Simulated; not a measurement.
Task: Write an input for a single-point calculation of PaIr2 with LDA (scalar-relativistic), a cutoff of 420 eV (density cutoff 4 times that), a Γ-centred 8×8×8 mesh and Gaussian smearing of 0.05 eV, with collinear spin, starting moments 2.00, 0.00, 0.00 μB on the atoms in order. Forces, stress and eigenvalues are wanted, and also Löwdin populations. The structure:
```
CELL_PARAMETERS angstrom
-1.8272719570 1.8272719570 4.4723256188
1.8272719570 -1.8272719570 4.4723256188
1.8272719570 1.8272719570 -4.4723256188
ATOMIC_POSITIONS crystal
Pa 0.0000000000 0.0000000000 0.0000000000
Ir 0.3353000000 0.3353000000 0.0000000000
Ir 0.6647000000 0.6647000000 0.0000000000
```

Result: 
```yaml
crystal:
  lattice:
    - [-1.827271957, 1.827271957, 4.4723256188]
    - [1.827271957, -1.827271957, 4.4723256188]
    - [1.827271957, 1.827271957, -4.4723256188]
  atoms:
    - { symbol: Pa, position: [0.0, 0.0, 0.0], spin: 2.0 }
    - { symbol: Ir, position: [0.3353, 0.3353, 0.0] }
    - { symbol: Ir, position: [0.6647, 0.6647, 0.0] }
basis:
  ecutwfc: 420
  ecutrho_ratio: 4
kpoints:
  mp_grid: { grid: [8, 8, 8] }
hamiltonian:
  xc: lda
scf:
  occupations: { method: gaussian, width: 0.05 }
output:
  forces: true
  stress: true
  eigenvalues: true
  populations: true
magnetization:
  spin_polarized: true
```

Run as written, it has 47 valence electrons, 1203 plane waves at Γ, 16 symmetry operations and 59 irreducible k-points; it took 12 SCF iterations in all. 

The cell came from substitution into a structure type; no database entry of this phase was matched, which doesn't show that none exists.

Timing: the LDA single point behind this (3 atoms in its input) took 12 s (wall time) on 4 threads (processor not recorded). The program was a development build.
